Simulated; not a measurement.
Screening note. The energy that a pulse needs to warm a small volume, and the thermal time constant, scale with heat capacity per volume.

The reference row is AlN. A cube of 10 nm edge is warmed by 50 K from 300 K, with the heat capacity held at its 300 K value. All rows have a gap.

Methods, by column: C_V, highest phonon, zero-point energy, vibrational entropy: PBE, harmonic phonons over the whole zone; volume per atom: PBE, relaxed cell.

Started from generated or typed cells, with no claim that the phase is known: 6H-BN; 6H-GaN. Runs started from generated or typed cells of the structure named: AlN. Over 15 meV/atom above the lowest phase of their formula at hand: 6H-BN (65 meV/atom above a layered BN, by r²SCAN without a dispersion term, which can't settle the order of layered and dense BN). Spin–orbit coupling is left out unless named.

```
crystal                    C_V at 300 K (J/(K·mol of atoms))  V (Å³/atom)  highest phonon (cm⁻¹)  zero-point energy (meV/atom)  vibrational entropy at 300 K (J/(K·mol of atoms))
-------------------------  ---------------------------------  -----------  ---------------------  ----------------------------  -------------------------------------------------
6H-BN                                                    8.3         5.96                   1261                           155                                                3.5
LaAlO3 (R-3c)                                           19.2        11.16                    726                            66                                               19.3
La2O3 (P-3m1)                                           21.8        16.64                    537                            45                                               27.8
AlN (wurtzite), reference                               15.5        10.65                    882                            95                                               10.7
6H-GaN                                                  18.1        11.76                    692                            74                                               17.0
TiO2 (anatase)                                          19.0        11.67                    815                            68                                               18.3
```

Working rules: share of the Dulong–Petit value = C_V/24.94; C per volume = C_V/(0.6022 V); energy = C per volume × edge³ × ΔT, with 1 nm³ = 10⁻²¹ cm³.

**Question.** Work out share of 3R, heat capacity per volume and energy for LaAlO3.

**Answer.** 
- share of 3R: 100 × 19.2/24.94 = 77 %
- heat capacity per volume: 19.2/(0.6022 × 11.16) = 2.857 J/(K·cm³)
- energy: 2.857 × 10³ × 50 × 10⁻⁶ = 0.14 fJ

**Question.** Put the candidates in order of heat capacity per volume, lowest first.

**Answer.** The same steps for every row:

| crystal | share of 3R (%) | C per volume (J/(K·cm³)) | energy (fJ) |
|---|---|---|---|
| 6H-BN | 33 | 2.313 | 0.12 |
| LaAlO3 (R-3c) | 77 | 2.857 | 0.14 |
| La2O3 (P-3m1) | 87 | 2.176 | 0.11 |
| AlN (wurtzite), reference | 62 | 2.417 | 0.12 |
| 6H-GaN | 73 | 2.556 | 0.13 |
| TiO2 (anatase) | 76 | 2.704 | 0.14 |

By heat capacity per volume (lowest first): La2O3 (2.176 ± 0.12) ≈ 6H-BN (2.313 ± 0.12) ≈ AlN (2.417 ± 0.13) ≈ 6H-GaN (2.556 ± 0.14) ≈ TiO2 (2.704 ± 0.15) ≈ LaAlO3 (2.857 ± 0.15). The ± follows from allowances picked for this note (C_V 2 %, volume per atom 4 %, 3 % for the model), carried to first order and added in quadrature; ≈ joins neighbours closer than their two ± added in quadrature. 1 of the 5 others clearly beat the reference on this figure.

**Question.** How does share of 3R go with zero-point energy in this set, and what is the usual reason?

**Answer.** Share of 3R falls with zero-point energy in these rows (rank correlation −1.00 over 6 rows). The usual reason: stiff, high-frequency modes are frozen out at room temperature.

Constant-volume harmonic values; C_P is higher, by little in stiff crystals and by several percent in soft ones. Where several phases of a formula are at hand, those over 0.1 eV/atom above the lowest were not drawn (by r²SCAN where it compared them, else by the largest value; a layered or molecular lowest phase counts only with a dispersion term); other phases could lie lower still. Values belong to the structures named, which need not be the stable ones; other polymorphs differ. The rows are a sample and no shortlist: familiar crystals first, some related and some not, whatever their agreement with measurement; tables with many equal figures were not kept. Limits of the draw: crystals with a gap; no unfamiliar magnets, and cubic perovskites only if shown or known to be stable. As a rule kept out of such tables: 4f compounds, open-shell compounds run without a Hubbard term, cells found unstable in the tests at hand, cells close to a higher symmetry, and runs set to a pressure or over 12 % in volume from the crystal's fullest run.
